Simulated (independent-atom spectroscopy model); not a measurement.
## Tb₄Ga₁₂Pt: electron backscattering and penetration

Material: Tb₄Ga₁₂Pt, density 8.803 g/cm³ (from a DFT-relaxed cell). Monte Carlo simulation with 6000 electron tracks, free-atom Dirac elastic cross sections and the Joy-Luo stopping power; no straggling, secondaries or channelling.

Beam tilt 60° from the normal.

```
beam (keV)  backscatter coefficient  mean exit energy / beam energy  depth holding 99 % of tracks (nm)  median deposition depth (nm)  radius holding 90 % of exits (nm)
         3                     0.53                            0.76                                 53                            12                                 31
        20                     0.57                            0.81                                970                           260                                570
        50                     0.59                            0.82                               4400                          1200                               2500
```

Run: 1.9 s of CPU time on 1 thread of Intel(R) Xeon(R) Processor @ 2.60GHz (shared host), peak memory 0.87 GiB.
